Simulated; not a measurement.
ScPd3N:
```
ScPd3N
1.0
    4.18032     0.00000     0.00000
    0.00000     4.18032     0.00000
    0.00000     0.00000     4.18032
Sc Pd N
1 3 1
Direct
  0.00000   0.00000   0.00000
  0.00000   0.50000   0.50000
  0.50000   0.00000   0.50000
  0.50000   0.50000   0.00000
  0.50000   0.50000   0.50000
```

Relaxed with r²SCAN. Special points in fractions of this cell's reciprocal vectors: Γ (0.000, 0.000, 0.000); X (0.000, 0.500, 0.000); M (0.500, 0.500, 0.000); R (0.500, 0.500, 0.500).

Task: List the band energies nearest the Fermi level at these points for plane-wave PAW r²SCAN with spin–orbit coupling.

Result: In eV from the Fermi level; about four levels below and three above (degenerate sets whole), none deeper than 8.9 eV; points with the same levels are listed once.

```csv
k,below,above
Γ,-1.35 -1.35 -1.35 -1.35,1.46 1.46 1.46 1.46
X,-1.15 -1.15 -1.04 -1.04,0.78 0.78 0.80 0.80
M,-0.35 -0.35 -0.25 -0.25,0.47 0.47 1.00 1.00
R,-0.14 -0.14 -0.14 -0.14,0.01 0.01 0.16 0.16
```

Space group Pm-3m (anti-perovskite). The start of the workflow was typed in or built on a structure type; neither database checked (COD, Materials Project) lists it. Its standing as an ambient phase is unchecked. Symmetry was held in the r²SCAN relaxation; whether a distortion lowers the energy is not shown. No spin polarisation was allowed.

Potentials: the earlier of the program's two PAW sets. The files were generated under PBE; for other functionals the program regenerates the frozen cores, and for LDA and PBEsol the local potential too.
